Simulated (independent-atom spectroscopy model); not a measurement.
**CsMnCl₃: photon attenuation**

Material: CsMnCl₃, density 3.477 g/cm³ (from a cell in the Crystallography Open Database). Calculated by the mixture rule from the Elam, Ravel and Sieber tables (narrow beam).

```tsv
hν (keV)	μ/ρ (cm²/g)	half-value layer (mm)	photo (%)	coherent (%)	incoherent (%)
1.87	1686	0.00118	99.7	0.3	0.0
17.48	28.55	0.0698	96.3	3.4	0.4
20	19.75	0.101	95.4	4.1	0.5
30	6.507	0.306	91.1	7.0	1.8
48.9	6.999	0.285	95.1	3.1	1.8
50	6.606	0.302	94.9	3.2	1.9
56.6	4.765	0.418	93.7	3.6	2.7
59.54	4.167	0.478	93.2	3.8	3.0
200	0.2498	7.98	50.4	7.4	42.3
356	0.1192	16.7	21.3	5.2	73.5
```
